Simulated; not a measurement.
**SrNiPF, settings compared**

The command:

```bash
dft run input.yaml --threads 1 --pin off --max-ram 2560MiB --backend cpu --events-out ev --progress --plain --runs-dir out
```

The input file (plane waves):

```yaml
crystal:
  lattice:
    - [3.96856593, 0.0, 0.0]
    - [0.0, 3.96856593, 0.0]
    - [0.0, 0.0, 8.87062149]
  atoms:
    - { symbol: Sr, position: [0.25, 0.25, 0.3424] }
    - { symbol: Sr, position: [0.75, 0.75, 0.6576] }
    - { symbol: F, position: [0.25, 0.75, 0.5] }
    - { symbol: F, position: [0.75, 0.25, 0.5] }
    - { symbol: Ni, position: [0.25, 0.75, 0.0], spin: 0.9 }
    - { symbol: Ni, position: [0.75, 0.25, 0.0], spin: 0.9 }
    - { symbol: P, position: [0.75, 0.75, 0.1642] }
    - { symbol: P, position: [0.25, 0.25, 0.8358] }
kpoints:
  mp_grid: { grid: [5, 5, 2], shift: [0, 0, 0] }
magnetization:
  spin_polarized: true
scf:
  occupations: { method: methfessel_paxton, width: 0.0536 }
hamiltonian:
  pseudopotentials: { kind: paw }
  xc: r2scan
basis:
  ecutwfc: 500
output:
  forces: true
  stress: true
  eigenvalues: true
```

Origin of the cell: a known structure type with other elements, at an estimated volume, so it need not be a known compound.

Output of this run (shortened):

```
Pseudopotentials: kind: paw
Pseudopotential: Sr, paw, valence charge 10, recommended cutoff 500 eV (meta_gga), Sr.paw
Pseudopotential: F, paw, valence charge 7, recommended cutoff 500 eV (meta_gga), F.paw
Pseudopotential: Ni, paw, valence charge 18, recommended cutoff 500 eV (meta_gga), Ni.paw
Pseudopotential: P, paw, valence charge 5, recommended cutoff 500 eV (meta_gga), P.paw
Functional definition: r2SCAN
  exchange = r2scan_x(k0 = k0, k1 = k1, a1 = a1)
  correlation = r2scan_c
Crystal: 8 atoms, lattice volume = 139.708 Å³
Basis set: ecut = 500 eV, 3553 PW (Γ), exchange–correlation on 120×120×288 points (64 copies of the dense FFT grid, shifted against one another)
Bands: 50, of which v1, the nominal top of the filled ones, is band 40 counted from 1 (39 counted from 0)
[… 17 lines left out …]
Initial density: superposition of atomic densities (chi_scale 0.1, normalization cell, long waves of neutral atoms (reshape's long-wave potential 2.18 eV rms, cloud 2.52 Å wide))
Starting moments: Σ|m| = 1.8 μB on 2 of 8 sites
Functional: x = r2scan, c = r2scan; τ floored in thin density (d = 2e-4 eV/Å³)
SCF iter   1: F=—  HF=-21956.955584 eV  Δρ=1.69e-1  dr2=2.32e2  dr2_τ=9.71e-1  dr2_m=4.88e-1  M=1.152 μB ∫|m|=1.373 μB  defer=1
SCF iter   2: F=—  HF=-21949.853266 eV  Δρ=3.68e-2  dr2=5.56e0  dr2_τ=5.39e-1  dr2_m=3.37e-1  M=1.881 μB ∫|m|=1.939 μB  defer=66  κ⁻¹=1.0e0(r=1)
SCF iter   3: F=—  HF=-21949.263852 eV  Δρ=1.99e-2  dr2=5.42e0  dr2_τ=1.02e-2  dr2_m=1.89e-2  M=1.745 μB ∫|m|=1.821 μB  defer=84  κ⁻¹=9.4e-3(r=2)
SCF iter   4: F=—  HF=-21949.363688 eV  Δρ=1.42e-2  dr2=4.20e0  dr2_τ=9.70e-3  dr2_m=3.34e-3  M=1.811 μB ∫|m|=1.891 μB  defer=88  κ⁻¹=8.8e-4(r=3)
SCF iter   5: F=—  HF=-21948.918231 eV  Δρ=8.21e-3  dr2=1.82e0  dr2_τ=7.09e-3  dr2_m=2.86e-3  M=1.957 μB ∫|m|=2.064 μB  defer=93  κ⁻¹=1.3e-4(r=4)
[… 22 lines left out …]
SCF iter  28: F=—  HF=-21948.620458 eV  S|Δr|=    0.00e0  Δρ=5.06e-5  dr2=7.25e-7  dr2_τ=1.58e-8  dr2_m=2.20e-6  M=2.067 μB ∫|m|=2.196 μB  defer=106  κ⁻¹=8.5e-5(r=8)
SCF iter  29: F=—  HF=-21948.620461 eV  S|Δr|=    0.00e0  Δρ=1.25e-5  dr2=3.35e-7  dr2_τ=1.96e-9  dr2_m=3.45e-8  M=2.065 μB ∫|m|=2.194 μB  defer=106  κ⁻¹=1.6e-4(r=8)
SCF iter  30: F=-21948.620462 eV  HF=-21948.620462 eV  S|Δr|=    0.00e0  Δρ=4.36e-6  dr2=5.22e-8  dr2_τ=5.23e-10  dr2_m=1.00e-8  M=2.065 μB ∫|m|=2.193 μB  κ⁻¹=5.4e-5(r=8)
SCF iter  31: F=—  HF=-21948.620462 eV  S|Δr|=    0.00e0  Δρ=8.90e-6  dr2=4.71e-8  dr2_τ=5.61e-10  dr2_m=4.65e-8  M=2.064 μB ∫|m|=2.193 μB  κ⁻¹=2.6e-5(r=8)
SCF iter  32: F=-21948.620462 eV  HF=-21948.620462 eV  S|Δr|=    0.00e0  Δρ=1.23e-6  dr2=7.00e-9  dr2_τ=7.26e-11  dr2_m=1.23e-10  M=2.065 μB ∫|m|=2.193 μB
SCF 1 converged in 32 iterations: F = -21948.620462 eV  dr2 = 7.00e-9
this state was not tested for a lower state beside it, because cold or Methfessel-Paxton smearing, or corrected tetrahedra, fill the levels in a way that the test cannot read (fill_not_monotonic; see scf.lower_state_search)
SCF converged after 32 iterations
Magnetization: 2.0647 μB (41.0324 up, 38.9676 down)
Absolute magnetization: 2.1938 μB (∫|ρ↑−ρ↓|, with the PAW one-centre terms)
Spin contamination: 0.0323 ħ² per cell (⟨S²⟩ above its minimum at these occupations)
Per-site moments (μB) at R_I (Å): [(0.007138, 1.001263), (0.007138, 1.001263), (0.004273, 1.001263), (0.004273, 1.001263), (0.791457, 1.015365), (0.791457, 1.015365), (0.135471, 1.015365), (0.135471, 1.015365)]
Free energy (F): -21948.620462 eV
Harris-Foulkes:  -21948.620462 eV  (|F-HF|=5.15e-9)
Internal energy: -21948.620566 eV  (E = F + TS)
E sigma→0 (E₀):  -21948.620488 eV
Entropy (-TS):   0.000104 eV (0.013 meV/atom)
Fermi energy:    9.273516 eV
--- Per-component energies (eV) ---
  E_band       = -1109.635977
  E_kinetic    = 1608.492327
  E_local      = -13528.096179  (includes V_loc(G=0)·N_el)
  E_nonlocal   = 1901.541081
  E_hartree    = 5584.337860
  E_xc         = -758.968023
  E_vxc        = -949.277002  (∫ρ·V_xc dr)
  E_paw        = -10282.950991  (= ΣΔE_a)
  E_vpaw       = -1369.286844  (= ΣTr[D̂ρ^β])
  E_aug_tail   = 0.002478  (compensation charges beyond the density's cutoff)
  E_vtau       = 58.315800  (kinetic-family band-sum trace: ∫τ·v_τ [+ j·A + Jᵃ·Aᵃ] dr)
  E_ewald      = -6471.842443
[… 8 lines left out …]
  atom   4  F     -0.000000     0.000000     0.000000
  atom   5  Ni     0.000000     0.000000    -0.000000
  atom   6  Ni     0.000000     0.000000    -0.000000
  atom   7  P      0.000000     0.000000    -2.517388
  atom   8  P      0.000000     0.000000     2.517388
  max |Σ_I F_I| component: 0.0 eV/Å
--- Stress (GPa, compression-positive) ---
       -5.851171       0.000000       0.000000
        0.000000      -5.851171       0.000000
        0.000000       0.000000      -7.149454
  P = ⅓ Tr σ = -6.2839 GPa (-62.839 kbar)
```

The same input was run again with these changes:

1. `scf.initial_density.chi_scale` default → 0.0
2. `scf.n_extra_bands` default → 8; `scf.mixing.preconditioner` default → kerker_dos
3. `hamiltonian.hubbard` default → { sites: [{ species: Ni, l: d, u_eff: 3.0 }], double_counting: amf }
4. `scf.mixing` default → { algorithm: anderson, beta: 0.005, ndim: 1 }; `scf.max_iter` default → 50

| run | end | SCF iterations | P (GPa) | max force component (eV/Å) | gap on mesh (eV) | moment (μB) | ΔE(σ→0) (meV/atom) |
| --- | --- | --- | --- | --- | --- | --- | --- |
| base | converged | 32 | -6.28 | 2.517 | none | 2.06 | 0 |
| 1 | converged | 25 | -6.28 | 2.517 | none | 2.06 | 0.00 |
| 2 | converged | 43 | -6.28 | 2.517 | none | 2.06 | 0.00 |
| 3 | cut by time | 74 | – | – | – | – | – |
| 4 | SCF not converged | 50 | – | – | – | – | – |

Energies are compared only where functional, datasets, charge and starting cell are the same.

Caveats of the base run: one start, so the magnetic state may not be the lowest; the k mesh is coarse if the cell is a metal.

The base run ran for 36 s on 1 thread of Intel(R) Xeon(R) 6975P-C (Granite Rapids), on a shared host, peak memory 0.87 GiB, from the program's own first density.
